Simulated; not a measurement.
A run. Input:

Input:
```yaml
crystal:
  lattice:
    - [3.7509239431, 0.0, 0.0]
    - [-1.8754619716, 3.2483954224, 0.0]
    - [0.0, 0.0, 6.5532978813]
  atoms:
    - { symbol: Pt, position: [0.0, 0.0, 0.0] }
    - { symbol: Se, position: [0.3333333333, 0.6666666667, 0.1994729939] }
    - { symbol: Se, position: [0.6666666667, 0.3333333333, 0.8005270061] }
kpoints:
  mp_grid: { grid: [9, 9, 4] }
basis: { xc_grid: 2 }
hamiltonian:
  xc: pbe
  pseudopotentials: { kind: paw }
scf:
  occupations: { method: gaussian, width: 0.01 }
relax:
  f_tol: 0.01
  max_steps: 60
  cell: { stress_tol: 0.008 }
output: { eigenvalues: true }
```

Output (shortened):

```
Pseudopotential: Pt, paw, valence charge 18
Pseudopotential: Se, paw, valence charge 16
Functional definition: PBE
Crystal: 3 atoms, lattice volume = 79.849 Å³
Basis set: ecut = 420 eV, 1581 PW (Γ), exchange–correlation on 54×54×90 points (8 copies of the dense FFT grid, shifted against one another)
Bands: 30, of which v1, the nominal top of the filled ones, is band 25 counted from 1 (24 counted from 0)
Symmetry: 12 space group operations
Space group: P-3m1 (ITA 164), of the structure as read, at distance tolerance 4.3e-5 Å
k-points: 43 of 324
SCF 1 converged in 7 iterations: F = -23462.369529 eV  dr2 = 3.14e-8
relax step   1: F+E_penalty+E_count = -23462.36952883 eV  Δ(F+E_penalty+E_count) = +0.000e0 eV  max|allowed force component| = 1.297e-3 eV/Å  Δτ_max = 0.0000 Å  P = -0.009 GPa  Ω = 79.849 Å³  (7 SCF iters, dr2 threshold 1.00e-7 eV, accepted)
Crystal: 3 atoms, lattice volume = 79.826 Å³
SCF 2 converged in 5 iterations: F = -23462.369535 eV  dr2 = 1.46e-10
relax step   2: F+E_penalty+E_count = -23462.36953477 eV  Δ(F+E_penalty+E_count) = -5.936e-6 eV  max|allowed force component| = 1.784e-3 eV/Å  Δτ_max = 0.0001 Å  P = +0.000 GPa  Ω = 79.826 Å³  energy of the carried Pulay correction = +3.169e-6 eV  (5 SCF …
Crystal: 3 atoms, lattice volume = 79.727 Å³
SCF 3 converged in 9 iterations: F = -23462.369557 eV  dr2 = 1.65e-13
relax step   3: F+E_penalty+E_count = -23462.36955697 eV  Δ(F+E_penalty+E_count) = -2.220e-5 eV  max|allowed force component| = 4.150e-3 eV/Å  Δτ_max = 0.0014 Å  P = +0.009 GPa  Ω = 79.727 Å³  energy of the carried Pulay correction = +1.768e-5 eV  (9 SCF iters, accepted)
Crystal: 3 atoms, lattice volume = 79.262 Å³
SCF 4 converged in 8 iterations: F = -23462.369648 eV  dr2 = 9.17e-11
relax step   4: F+E_penalty+E_count = -23462.36964780 eV  Δ(F+E_penalty+E_count) = -9.083e-5 eV  max|allowed force component| = 7.549e-3 eV/Å  Δτ_max = 0.0074 Å  P = +0.025 GPa  Ω = 79.262 Å³  energy of the carried Pulay correction = +8.603e-5 eV  (8 SCF …
Crystal: 3 atoms, lattice volume = 79.078 Å³
SCF 5 converged in 7 iterations: F = -23462.369682 eV  dr2 = 4.30e-10
relax step   5: F+E_penalty+E_count = -23462.36968172 eV  Δ(F+E_penalty+E_count) = -3.392e-5 eV  max|allowed force component| = 4.359e-3 eV/Å  Δτ_max = 0.0033 Å  P = +0.015 GPa  Ω = 79.078 Å³  energy of the carried Pulay correction = +1.132e-4 eV  (7 SCF …
Crystal: 3 atoms, lattice volume = 79.023 Å³
SCF 6 converged in 6 iterations: F = -23462.369692 eV  dr2 = 7.05e-10
relax step   6: F+E_penalty+E_count = -23462.36969195 eV  Δ(F+E_penalty+E_count) = -1.023e-5 eV  max|allowed force component| = 2.961e-4 eV/Å  Δτ_max = 0.0013 Å  P = +0.001 GPa  Ω = 79.023 Å³  energy of the carried Pulay correction = +1.214e-4 eV  (6 SCF …
Crystal: 3 atoms, lattice volume = 79.023 Å³
SCF 7 converged in 7 iterations: F = -23462.369573 eV  dr2 = 1.32e-13
relax step   7: F+E_penalty+E_count = -23462.36957334 eV  Δ(F+E_penalty+E_count) = +1.186e-4 eV  max|allowed force component| = 2.950e-4 eV/Å  Δτ_max = 0.0000 Å  P = +0.001 GPa  Ω = 79.023 Å³  stress off target by 2.20e-3 GPa  SCF on the basis re-selected at …
SCF converged after 7 iterations
Free energy (F): -23462.369573 eV
Harris-Foulkes:  -23462.369573 eV  (|F-HF|=7.28e-12)
Internal energy: -23462.369573 eV  (E = F + TS)
E sigma→0 (E₀):  -23462.369573 eV
Fermi energy:    8.781767 eV
--- Per-component energies (eV) ---
  E_band       = -1158.914564
  E_kinetic    = 872.298915
  E_local      = -9227.693242  (includes V_loc(G=0)·N_el)
  E_nonlocal   = -990.838572
  E_hartree    = 4269.260043
  E_xc         = -469.403993
  E_vxc        = -498.110929  (∫ρ·V_xc dr)
  E_paw        = -13277.750067  (= ΣΔE_a)
  E_vpaw       = 146.910170  (= ΣTr[D̂ρ^β])
  E_aug_tail   = -0.000994  (compensation charges beyond the density's cutoff)
  E_ewald      = -4638.241664
  E_smearing   =  0.000000  (= −TS)
  E_closure    =  0.000000  (closes the sum)
  Σ components = -23462.369573   (vs F -23462.369573, Δ=0.00e0)
--- Forces (eV/Å), atoms counted from 1 ---
  atom   1  Pt     0.00000000     0.00000000     0.00000000
  atom   2  Se     0.00000000     0.00000000     0.00029497
  atom   3  Se     0.00000000     0.00000000    -0.00029497
  max |Σ_I F_I| component: 1.16e-18 eV/Å
--- Stress (GPa, compression-positive) ---
        0.001073       0.000000       0.000000
        0.000000       0.001073       0.000000
        0.000000       0.000000       0.002196
  P = ⅓ Tr σ = 0.0014 GPa (0.014 kbar)
--- Band table (eV; the first three rows and the last of 43) ---
  k-point 0: bands = ["-90.3488", "-44.5768", "-44.5768", "-44.5002", "-39.2974", "-39.2974", "-39.2959", "-39.2959", "-39.2642", "-39.2642", "-39.2615", "-39.2615", "-39.2502", "-39.2499", "-5.8990", "-4.0606", "2.8878", "3.0243", "3.0243", "5.2625", …
  k-point 1: bands = ["-90.3488", "-44.5768", "-44.5768", "-44.5002", "-39.2974", "-39.2974", "-39.2959", "-39.2959", "-39.2642", "-39.2642", "-39.2615", "-39.2615", "-39.2502", "-39.2499", "-5.8771", "-4.1086", "3.0255", "3.0255", "3.0513", "5.2619", …
  k-point 2: bands = ["-90.3488", "-44.5768", "-44.5768", "-44.5002", "-39.2974", "-39.2974", "-39.2959", "-39.2959", "-39.2642", "-39.2642", "-39.2615", "-39.2615", "-39.2502", "-39.2499", "-5.8542", "-4.1570", "3.0268", "3.0268", "3.2315", "5.2612", …
  k-point 42: bands = ["-90.3486", "-44.5832", "-44.5832", "-44.4995", "-39.2971", "-39.2967", "-39.2967", "-39.2956", "-39.2645", "-39.2626", "-39.2626", "-39.2618", "-39.2498", "-39.2498", "-4.2715", "-4.2715", "2.8841", "3.2550", "3.2550", "4.6791", …
--- Relaxed structure (6 steps of the walk, 6 accepted, 1 SCFs on fresh bases) ---
  F+E_penalty+E_count = -23462.36957334 eV   max|allowed force component| = 2.950e-4 eV/Å   (the final SCF, on the basis selected at the relaxed cell)
  cell:  # Å, volume = 79.0227 Å³
    - [3.7516296489464387, 2.8872911035430656e-11, 0.0]
    - [-1.875814824498224, 3.2490065815640747, 0.0]
    - [0.0, 0.0, 6.483075307083273]
  atoms:
    - { symbol: Pt, position: [0.0, 0.0, 0.0] }
    - { symbol: Se, position: [0.33333333333333337, 0.6666666666666666, 0.20154589091883335] }
    - { symbol: Se, position: [0.6666666666666667, 0.3333333333333333, 0.7984541090811671] }
```

Cost: around 40 core-seconds (rough) on shared cores.

Symmetry was held in the PBE relaxation. The run is not spin-polarised. A crystal of weakly bound layers computed without a dispersion correction: the cell and the soft elastic constants depend strongly on that. Spin–orbit coupling is left out wherever it is not named.

Potentials: the later of the program's two PAW sets.

The program is a plane-wave DFT code.
